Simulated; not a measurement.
LaN (rock salt)

```yaml
crystal:
  lattice:
    - [0.00000, 2.62571, 2.62571]
    - [2.62571, 0.00000, 2.62571]
    - [2.62571, 2.62571, 0.00000]
  atoms:
    - { symbol: La, position: [0.50000, 0.50000, 0.50000] }
    - { symbol: N, position: [0.00000, 0.00000, 0.00000] }
```

Equation-of-state scan: isotropic scaling of the cell above, V₀ being its volume. Symmetry pins the atoms to their sites.

All values below come from PBEsol (plane waves to 420 eV, PAW, scalar-relativistic). k mesh 15×15×15 (Γ-centred), Fermi-Dirac smearing 0.05 eV. Compression counts positive. At this level the bands of LaN touch or barely overlap. LaN is run without spin polarisation. LaN was relaxed with its symmetry unable to fall. The relaxation of LaN began in P3_121 and ended in this group.

At one point of the scan the stress tensor (GPa) is:

```
   -1.5      0.0      0.0
    0.0     -1.5      0.0
    0.0      0.0     -1.5
```

Problem. Which point is it?
A) V/V₀ = 1.048
B) V/V₀ = 1.012
C) V/V₀ = 1.060
D) V/V₀ = 1.036

Solution. B, V/V₀ = 1.012

(A scan under strain: stresses follow from slopes of the energy per volume, elastic moduli from its curvatures.)
